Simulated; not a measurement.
TiNi₃, first-principles data

TiNi3:
```xyz
8
Lattice="5.0343 0.0000 0.0000 -2.5171 4.3598 0.0000 0.0000 0.0000 4.1086" Properties=species:S:1:pos:R:3 pbc="T T T"
Ni     2.5171     2.9473     1.0272
Ni    -1.2938     3.6535     3.0815
Ni     1.2233     0.7063     1.0272
Ni     0.0000     1.4125     3.0815
Ni     3.8110     0.7063     1.0272
Ni     1.2938     3.6535     3.0815
Ti     0.0000     2.9065     1.0272
Ti     2.5171     1.4533     3.0815
```

Space group P6_3/mmc (No. 194); conventional cell a = b = 5.0343 Å, c = 4.1086 Å, α = β = 90.00°, γ = 120.00°.

Method: the unnamed program at the PBEsol level (PAW). Geometry: relaxed at this level of theory. Other levels are named where they apply.

### Cell and energy

```
Item                                                           Value
-----------------------------------------------------  -------------
Volume per atom                                             11.27 Å³
Density                                                   8.25 g/cm³
Formation energy from the elements (no fitted shifts)  -0.50 eV/atom
```

### Electronic structure

```
Item                                                                        Result
------------------------------------  --------------------------------------------
Electronic character                                             metallic (no gap)
Density of states at the Fermi level  0.26 states/eV per atom (mean over ±0.08 eV)
```

### Magnetism

```
Property                                          Result
--------------  ----------------------------------------
Magnetic order  non-magnetic (starting moments vanished)
```

### Mechanics

```
Item                                    Value
----------------------------------  ---------
Bulk modulus (Birch–Murnaghan fit)  2150 kbar
Pressure derivative B′                    4.5
```

### Phonons

```
Item                                           Result
-----------------------------  ----------------------
Highest zone-centre frequency                292 cm⁻¹
Zone-centre stability          no imaginary mode at Γ
```

The start of the workflow was typed in or built on a structure type; the Crystallography Open Database files this formula in space group No. 194, but the cells were not matched. Its standing as an ambient phase is unchecked. The PBEsol relaxation kept the symmetry of its start. The workflow began spin-polarised and lost its moments. As this level gives no gap, phonon frequencies hold no LO–TO term and depend on the k-mesh and smearing (Fermi–Dirac, 0.1 eV here). Axis ratios of metals converge slowly with the k-mesh, so a and c are less sure than the volume. The references are the lowest solids computed at this level, not always the standard phases.

Potentials: the earlier of the program's two PAW sets. The files were generated under PBE; for other functionals the program regenerates the frozen cores, and for LDA and PBEsol the local potential too.
